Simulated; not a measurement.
# Calculated with an electronic-structure code: Cl, relaxation

input.yaml:

```yaml
crystal:
  lattice:
    - [-6.59615083, -0.16104811, 0.03789409]
    - [-0.21318209, -8.39978378, 0.1067609]
    - [-0.0272056, -0.05790413, 4.49619682]
  atoms:
    - { symbol: Cl, position: [0.995351, 0.894906, 0.126996] }
    - { symbol: Cl, position: [0.481533, 0.89413, 0.62643] }
    - { symbol: Cl, position: [0.986265, 0.60304, 0.625949] }
    - { symbol: Cl, position: [0.535049, 0.591609, 0.185532] }
    - { symbol: Cl, position: [0.998687, 0.087134, 0.872638] }
    - { symbol: Cl, position: [0.499548, 0.125991, 0.369482] }
    - { symbol: Cl, position: [0.003186, 0.402543, 0.377357] }
    - { symbol: Cl, position: [0.510556, 0.41765, 0.871704] }
kpoints:
  mp_grid: { grid: [3, 2, 4], shift: [0.5, 0.5, 0.5] }
magnetization:
  spin_polarized: false
scf:
  occupations: { method: fermi_dirac }
  lower_state_search: "off"
hamiltonian:
  pseudopotentials: { kind: paw }
  xc: r2scan
basis:
  ecutwfc: 500
  fft_grid_basis: typed
relax:
  max_steps: 40
  cell: { p_target: 0.0 }
output:
  forces: true
  stress: true
  eigenvalues: true
  populations: true
  elf: true
  write_potential: true
  volumetric_format: npy
  dos:
    e_range: [-12, 8]
    de: 0.05
    projected: { site_lists: { Cl: [Cl] } }
    method: { smearing: { sigma: 0.1, scheme: gaussian } }
  bader: false
checkpoint:
  read: saved_state
```

The command:

```bash
dft run input.yaml --threads 2 --pin off --max-ram 2560MiB --backend cpu --events-out ev --progress --plain --runs-dir out
```

Origin of the cell: a known structure type with other elements, at an estimated volume, so it need not be a known compound.

The smearing width isn't typed, so it takes its default of 0.1 eV.

The saved state is a converged single point of the same cell.

Steps («new basis» is an SCF on plane waves selected anew at the same cell):

| step | ΔF (meV/atom) | max force component (eV/Å) | P (GPa) | volume (Å³) | SCF iterations | step was |
| --- | --- | --- | --- | --- | --- | --- |
| 1 | 0.0 | 2.041 | -1.93 | 248.91 | 5 | accepted |
| 2 | -60.0 | 1.110 | -1.04 | 239.83 | 7 | accepted |
| 3 | -71.6 | 0.314 | -0.20 | 231.74 | 7 | accepted |
| 4 | -73.8 | 0.057 | 0.33 | 216.93 | 7 | accepted |
| 5 | -75.3 | 0.051 | -0.07 | 225.73 | 6 | accepted |
| 6 | -74.7 | 0.083 | 0.22 | 217.67 | 7 | rejected |
| 7 | -76.4 | 0.011 | 0.04 | 223.15 | 10 | accepted |
| 8 | -76.6 | 0.023 | 0.01 | 221.79 | 7 | accepted |
| 9 | -76.7 | 0.002 | 0.01 | 222.92 | 6 | accepted |
| 10 | -76.7 | 0.010 | -0.01 | 223.62 | 9 | accepted |
| 11 | -76.7 | 0.021 | -0.03 | 224.00 | 9 | rejected |
| 12 | -76.7 | 0.004 | 0.00 | 223.51 | 9 | accepted |
| 13 | -76.7 | 0.007 | 0.00 | 223.34 | 8 | accepted |
| 14 | -76.5 | 0.007 | 0.00 | 223.34 | 5 | new basis |

Step 1, with forces in eV/Å:

```xyz
8
Lattice="-6.596 -0.161 0.038 -0.213 -8.400 0.107 -0.027 -0.058 4.496" Properties=species:S:1:pos:R:3:forces:R:3 pbc="T T T" step=1
Cl   -6.760   -7.685    0.704    0.021    0.810    0.449
Cl   -3.384   -7.624    2.930   -0.260   -2.041   -1.083
Cl   -6.651   -5.260    2.916   -0.064    0.516   -0.378
Cl   -3.660   -5.066    0.918    0.260    0.466   -0.997
Cl   -6.630   -0.943    3.971    0.007   -0.863   -0.468
Cl   -3.332   -1.160    1.694    0.196    2.035    1.059
Cl   -0.117   -3.404    1.740   -0.039   -0.481    0.418
Cl   -3.480   -3.641    3.983   -0.121   -0.442    1.000
```

Step 2, with forces in eV/Å:

```xyz
8
Lattice="-6.583 -0.137 0.041 -0.188 -8.157 0.097 -0.030 -0.051 4.469" Properties=species:S:1:pos:R:3:forces:R:3 pbc="T T T" step=2
Cl   -6.706   -7.430    0.664   -0.009    0.228    0.126
Cl   -3.429   -7.443    2.887   -0.126   -1.058   -0.623
Cl   -6.709   -5.075    2.911   -0.005    0.003   -0.014
Cl   -3.496   -4.983    0.803    0.094    0.198   -0.350
Cl   -6.589   -0.994    3.950   -0.013   -0.248   -0.130
Cl   -3.353   -1.066    1.674    0.120    1.110    0.621
Cl   -0.194   -3.255    1.778    0.036   -0.016    0.032
Cl   -3.380   -3.415    4.056   -0.095   -0.216    0.338
```

Step 3, with forces in eV/Å:

```xyz
8
Lattice="-6.585 -0.080 0.029 -0.120 -7.999 -0.015 -0.023 0.009 4.400" Properties=species:S:1:pos:R:3:forces:R:3 pbc="T T T" step=3
Cl   -6.669   -7.321    0.434   -0.007    0.089    0.097
Cl   -3.390   -7.104    2.682   -0.038   -0.314   -0.137
Cl   -6.663   -5.028    2.913   -0.029    0.015    0.009
Cl   -3.414   -4.832    0.726    0.046    0.053   -0.070
Cl   -6.600   -0.997    3.762   -0.019   -0.081   -0.029
Cl   -3.333   -0.815    1.603    0.051    0.233    0.151
Cl   -0.130   -3.253    1.802    0.027    0.050   -0.063
Cl   -3.368   -3.143    4.011   -0.031   -0.045    0.042
```

Step 4, with forces in eV/Å:

```xyz
8
Lattice="-6.518 -0.014 0.036 -0.036 -7.904 0.019 -0.027 -0.010 4.211" Properties=species:S:1:pos:R:3:forces:R:3 pbc="T T T" step=4
Cl   -6.557   -7.124    0.604    0.002    0.015   -0.026
Cl   -3.313   -7.066    2.711    0.002   -0.006   -0.047
Cl   -6.565   -4.854    2.767   -0.002   -0.004   -0.041
Cl   -3.296   -4.791    0.648    0.003   -0.017   -0.018
Cl   -6.549   -0.905    3.675   -0.004    0.000    0.053
Cl   -3.272   -0.834    1.567   -0.007   -0.017    0.057
Cl   -0.046   -3.166    1.612    0.006    0.018    0.022
Cl   -3.311   -3.122    3.751    0.000    0.011    0.000
```

Step 5, with forces in eV/Å:

```xyz
8
Lattice="-6.536 -0.042 0.027 -0.070 -8.001 0.013 -0.021 -0.007 4.317" Properties=species:S:1:pos:R:3:forces:R:3 pbc="T T T" step=5
Cl   -6.613   -7.202    0.588    0.005   -0.007   -0.010
Cl   -3.335   -7.225    2.711   -0.018    0.015    0.003
Cl   -6.577   -4.887    2.813   -0.019    0.022   -0.033
Cl   -3.342   -4.891    0.644    0.024    0.029   -0.051
Cl   -6.578   -0.896    3.797    0.007    0.005    0.015
Cl   -3.282   -0.911    1.602    0.001    0.015    0.021
Cl   -0.057   -3.156    1.690    0.009   -0.039    0.021
Cl   -3.328   -3.214    3.855   -0.009   -0.040    0.034
```

Step 8, with forces in eV/Å:

```xyz
8
Lattice="-6.452 0.002 -0.005 -0.006 -8.232 -0.009 0.001 0.001 4.175" Properties=species:S:1:pos:R:3:forces:R:3 pbc="T T T" step=8
Cl   -6.469   -7.379    0.521    0.002   -0.010   -0.008
Cl   -3.242   -7.375    2.616    0.003   -0.023   -0.017
Cl   -6.458   -5.007    2.606   -0.003    0.009   -0.006
Cl   -3.242   -5.002    0.520    0.001    0.007   -0.003
Cl   -6.461   -0.887    3.698    0.001    0.007    0.009
Cl   -3.232   -0.885    1.618   -0.005    0.023    0.013
Cl    0.002   -3.267    1.605   -0.010   -0.004    0.008
Cl   -3.245   -3.257    3.693    0.011   -0.009    0.005
```

Step 14, with forces in eV/Å:

```xyz
8
Lattice="-6.537 0.005 -0.003 -0.003 -8.280 -0.006 -0.001 -0.002 4.126" Properties=species:S:1:pos:R:3:forces:R:3 pbc="T T T" step=14
Cl   -6.539   -7.416    0.512   -0.007    0.000    0.000
Cl   -3.289   -7.418    2.577    0.007   -0.003   -0.001
Cl   -6.550   -5.032    2.576    0.003    0.001    0.000
Cl   -3.276   -5.032    0.515   -0.002   -0.002   -0.001
Cl   -6.538   -0.892    3.661   -0.007    0.000    0.000
Cl   -3.287   -0.893    1.599    0.007    0.003    0.000
Cl   -0.011   -3.282    1.598    0.001    0.000    0.000
Cl   -3.276   -3.278    3.659   -0.002    0.001    0.001
```

```yaml
Free_energy_lowered_by: 76.5 meV/atom
Volume_change: -10.28 %
Final_pressure: 0.00 GPa
Relaxation_steps_listed: 14
```

It ran for 9.2 min on 2 threads of Arm Neoverse N1, on a shared host, peak memory 0.89 GiB, from a saved density.
